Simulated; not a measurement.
Ni:
```cif
data_Ni
_chemical_formula_sum 'Ni1'
_space_group_name_H-M_alt 'P 1'
_space_group_IT_number 1
_cell_length_a 2.38671
_cell_length_b 2.38671
_cell_length_c 2.38671
_cell_angle_alpha 109.471
_cell_angle_beta 109.471
_cell_angle_gamma 109.471
loop_
_space_group_symop_operation_xyz
  'x, y, z'
loop_
_atom_site_label
_atom_site_type_symbol
_atom_site_fract_x
_atom_site_fract_y
_atom_site_fract_z
_atom_site_occupancy
Ni1 Ni 0.00000 0.00000 0.00000 1
```
The run started spin-polarised and ended ferromagnetic.

Relaxed with PBEsol.

Q: Which orbitals make up the states near the Fermi level at the PBEsol level (PAW)?

A: Within 0.5 eV of the Fermi level: Ni 3d 96 %. Projections are on Löwdin-orthogonalised atomic valence shells; empty p or d shells of many metals are not among them.

Q: Tabulate the density of states.

A: States/eV per cell of 1 atom, in 0.25 eV bins, energy from the Fermi level.

```tsv
E (eV)	total	Ni 3d	Ni 4s
-7.85	0.08	0.00	0.08
-7.60	0.09	0.00	0.09
-7.35	0.10	0.00	0.10
-7.10	0.12	0.01	0.11
-6.85	0.13	0.01	0.11
-6.60	0.14	0.01	0.12
-6.35	0.15	0.02	0.13
-6.10	0.17	0.02	0.14
-5.85	0.19	0.03	0.15
-5.60	0.22	0.05	0.17
-5.35	0.26	0.08	0.18
-5.10	0.34	0.13	0.20
-4.85	0.53	0.30	0.23
-4.60	0.70	0.45	0.24
-4.35	0.90	0.66	0.23
-4.10	1.22	0.99	0.20
-3.85	1.40	1.22	0.15
-3.60	1.10	0.99	0.08
-3.35	1.89	1.81	0.03
-3.10	1.69	1.62	0.02
-2.85	2.61	2.47	0.04
-2.60	2.94	2.74	0.08
-2.35	2.17	1.99	0.08
-2.10	1.92	1.73	0.09
-1.85	1.48	1.35	0.05
-1.60	1.00	0.91	0.03
-1.35	1.53	1.46	0.02
-1.10	2.34	2.29	0.02
-0.85	3.02	2.98	0.01
-0.60	3.80	3.74	0.03
-0.35	3.18	3.12	0.04
-0.10	2.49	2.41	0.06
0.15	1.14	1.03	0.07
0.40	1.02	0.91	0.08
0.65	0.54	0.42	0.08
0.90	0.35	0.22	0.09
1.15	0.33	0.18	0.10
1.40	0.32	0.16	0.10
1.65	0.30	0.14	0.10
1.90	0.29	0.12	0.10
2.15	0.28	0.11	0.10
2.40	0.27	0.09	0.09
2.65	0.26	0.08	0.09
2.90	0.25	0.07	0.08
3.15	0.24	0.06	0.08
3.40	0.22	0.05	0.07
3.65	0.21	0.05	0.07
3.90	0.20	0.04	0.06
4.15	0.19	0.03	0.06
4.40	0.18	0.03	0.05
4.65	0.17	0.02	0.04
```

Space group Im-3m (bcc (W type)). The workflow started from a Materials Project entry (that database holds measured and hypothetical structures alike); the Crystallography Open Database copy checked does not list it. It is not the phase usual at ambient conditions (space group No. 225). Symmetry was held in the PBEsol relaxation. At this level the phase is mechanically unstable. Spin order of the final state: ferromagnetic, chosen from 3 collinear starts compared on coarse meshes (ties went to the first, and starts can fall back to one state), not a proven ground state.

Potentials: the earlier of the program's two PAW sets. The files were generated under PBE; for other functionals the program regenerates the frozen cores, and for LDA and PBEsol the local potential too.
